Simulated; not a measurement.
The relaxed structure here is a generated cell of ZnSnN2: the first start was made by a random draw of sites in a space group, and the end was not matched to a known phase here, so it may be hypothetical.

One stationary structure of ZnSnN₂. Space group I4₁/amd (No. 141). Method: PBE (plane waves to 420 eV, PAW, scalar-relativistic).

```cif
data_N4Sn2Zn2
_chemical_formula_sum 'N4 Sn2 Zn2'
_space_group_name_H-M_alt 'P 1'
_space_group_IT_number 1
_cell_length_a 7.10052
_cell_length_b 7.10052
_cell_length_c 7.10052
_cell_angle_alpha 144.112
_cell_angle_beta 144.112
_cell_angle_gamma 51.659
loop_
_space_group_symop_operation_xyz
  'x, y, z'
loop_
_atom_site_label
_atom_site_type_symbol
_atom_site_fract_x
_atom_site_fract_y
_atom_site_fract_z
_atom_site_occupancy
N1 N 0.37500 0.12500 0.75000 1
N2 N 0.87500 0.62500 0.25000 1
N3 N 0.37500 0.62500 0.25000 1
N4 N 0.37500 0.62500 0.75000 1
Sn1 Sn 0.00000 0.00000 0.00000 1
Sn2 Sn 0.75000 0.25000 0.50000 1
Zn1 Zn 0.50000 0.50000 0.00000 1
Zn2 Zn 0.25000 0.75000 0.50000 1
```

For ZnSnN2, the volume per atom is 15.29 Å³. The density is 5.76 g/cm³ and the band gap comes out as zero (metallic). The density of states at the Fermi level is about 0.42 states/eV/atom (0.05 eV Fermi–Dirac broadening, 15×15×15 k-mesh) and the shortest distances is N–Zn 1.94 Å; N–N 2.19 Å; N–Sn 2.92 Å; Sn–Zn 3.09 Å. The k-mesh is 15×15×15.

Band energies at high-symmetry points (eV from the Fermi level; labels of this space group; no spin-orbit coupling), from −5 eV up to 3.3 eV:

```json
[
 {"point": "Γ", "energies": "-4.16 -3.86 -3.86 -2.49 -1.27 -0.54 -0.17 -0.17 -0.06 -0.02 1.54 1.54"},
 {"point": "X", "energies": "-4.09 -4.09 -3.98 -3.98 -1.62 -1.62 -0.68 -0.68 -0.64 -0.64 -0.29 -0.29 2.28 2.28 2.64 2.64"},
 {"point": "P", "energies": "-4.65 -4.65 -3.05 -3.05 -2.40 -2.40 -0.64 -0.64 -0.45 -0.45 -0.08 -0.08 2.18 2.18 2.66 2.66"},
 {"point": "N", "energies": "-3.85 -2.72 -2.38 -2.18 -1.77 -1.67 -0.91 -0.31 -0.21 -0.06 0.95 1.85 3.28"},
 {"point": "M", "energies": "-4.47 -4.47 -2.91 -2.91 -2.61 -2.61 -1.44 -1.44 -0.04 -0.04 2.09 2.09 3.11 3.11 3.25 3.25"},
 {"point": "S", "energies": "-3.87 -2.91 -2.22 -2.09 -2.06 -1.51 -0.68 -0.49 -0.45 0.32 0.85 1.49 3.18"},
 {"point": "S0", "energies": "-3.87 -2.91 -2.22 -2.09 -2.06 -1.51 -0.68 -0.49 -0.45 0.32 0.85 1.49 3.18"},
 {"point": "R", "energies": "-4.09 -4.09 -3.80 -3.80 -1.75 -1.75 -1.19 -1.19 -0.49 -0.49 0.18 0.18 2.29 2.29 2.64 2.64"}
]
```

The calculation was run without spin polarisation, so a magnetic state was not tested.

The run could not lose the symmetry of its start: the end is stationary, and may be a saddle point rather than a minimum.

All atoms sit on sites fixed by symmetry, so only the cell could relax.
